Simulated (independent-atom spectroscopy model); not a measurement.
## X-ray reflectivity of Cr / MgO

Calculated: specular X-ray reflectivity by Parratt recursion with Névot-Croce roughness and Henke factors; no beam divergence or background; θ is the grazing angle of incidence, not 2θ. Photon energy 8047.8 eV; layers from the top.

```csv
layer,density (g/cm³),thickness (nm),roughness of its top (nm)
Cr,6.92,2.69,0.85
MgO,3.58,substrate,0.3
```

(θ (°), log₁₀ R): (0.100, -0.03), (0.150, -0.04), (0.200, -0.06), (0.250, -0.09), (0.300, -0.65), (0.350, -1.01), (0.400, -1.24), (0.450, -1.43), (0.500, -1.59), (0.550, -1.74), (0.600, -1.88), (0.650, -2.02), (0.700, -2.15), (0.750, -2.28), (0.800, -2.42), (0.850, -2.55), (0.900, -2.69), (0.950, -2.83), (1.000, -2.97), (1.050, -3.12), (1.100, -3.28), (1.150, -3.44), (1.200, -3.61), (1.250, -3.78), (1.300, -3.97), (1.350, -4.16), (1.400, -4.36), (1.450, -4.57), (1.500, -4.76), (1.550, -4.94), (1.600, -5.07), (1.650, -5.15), (1.700, -5.18), (1.750, -5.19), (1.800, -5.18), (1.850, -5.18), (1.900, -5.18), (1.950, -5.20), (2.000, -5.21), (2.050, -5.24), (2.100, -5.27), (2.150, -5.31), (2.200, -5.36), (2.250, -5.41), (2.300, -5.46), (2.350, -5.52), (2.400, -5.57), (2.450, -5.63), (2.500, -5.69), (2.550, -5.75), (2.600, -5.81), (2.650, -5.87), (2.700, -5.93), (2.750, -5.99), (2.800, -6.05), (2.850, -6.10), (2.900, -6.16), (2.950, -6.21), (3.000, -6.27), (3.050, -6.32)

The reflectivity stays below one half from 0.3° on. Away from its ends the grid shows no minima deeper than 0.02 in log₁₀ R, and log₁₀ R is -6.3 at 3.05°.
